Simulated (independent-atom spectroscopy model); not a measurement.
# NdGa₈Fe₄: electron backscattering and penetration

Material: NdGa₈Fe₄, density 7.833 g/cm³ (from a DFT-relaxed cell). Monte Carlo simulation with 6000 electron tracks, free-atom Dirac elastic cross sections and the Joy-Luo stopping power; no straggling, secondaries or channelling.

Beam tilt 70° from the normal.

```tsv
beam (keV)	backscatter coefficient	mean exit energy / beam energy	depth holding 99 % of tracks (nm)	median deposition depth (nm)	radius holding 90 % of exits (nm)
5	0.59	0.79	110	25	67
15	0.60	0.82	640	160	400
25	0.60	0.83	1500	390	880
```

Run: 0.99 s of CPU time on 1 thread of Intel(R) Xeon(R) Processor @ 2.60GHz (shared host), peak memory 0.87 GiB.
